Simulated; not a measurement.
An input:

Input:
```yaml
crystal:
  lattice:
    - [6.5658983515, 0.0, 0.0]
    - [0.0, 3.993160051, 0.0]
    - [0.0, 0.0, 7.3784182195]
  atoms:
    - { symbol: Zr, position: [0.008731097, 0.25, 0.8036937518] }
    - { symbol: Zr, position: [0.991268903, 0.75, 0.1963062482] }
    - { symbol: Zr, position: [0.491268903, 0.75, 0.3036937518] }
    - { symbol: Zr, position: [0.508731097, 0.25, 0.6963062482] }
    - { symbol: Cu, position: [0.1733175378, 0.25, 0.4214669945] }
    - { symbol: Cu, position: [0.8266824622, 0.75, 0.5785330055] }
    - { symbol: Cu, position: [0.3266824622, 0.75, 0.9214669945] }
    - { symbol: Cu, position: [0.6733175378, 0.25, 0.0785330055] }
    - { symbol: Ge, position: [0.7789569972, 0.25, 0.4009670135] }
    - { symbol: Ge, position: [0.2210430028, 0.75, 0.5990329865] }
    - { symbol: Ge, position: [0.7210430028, 0.75, 0.9009670135] }
    - { symbol: Ge, position: [0.2789569972, 0.25, 0.0990329865] }
kpoints:
  mp_grid: { grid: [6, 10, 6] }
hamiltonian:
  xc: r2scan
  pseudopotentials: { paw: { folder: ./paw }, kind: paw }
scf:
  occupations: { method: gaussian, width: 0.05 }
relax:
  f_tol: 0.01
  max_steps: 60
  cell: { stress_tol: 0.015 }
output: { eigenvalues: true }
```

How many symmetry operations and irreducible k-points will the run report?

8 operations, 96 of 360 k-points.

With a cutoff of 500 eV, how many plane waves at Γ?

4903.

It took around 21 core-minutes (rough) on shared server cores.

Space group Pnma. The first step of the workflow began from a Materials Project structure, measured or hypothetical; the Crystallography Open Database copy checked does not list it. Whether it is the stable phase at ambient conditions was not checked. Symmetry was held in the r²SCAN relaxation; whether a distortion lowers the energy is not shown. The run is not spin-polarised.

Potentials: the earlier of the program's two PAW sets. The files were generated under PBE; for other functionals the program regenerates the frozen cores, and for LDA and PBEsol the local potential too.

The program is a plane-wave DFT code.
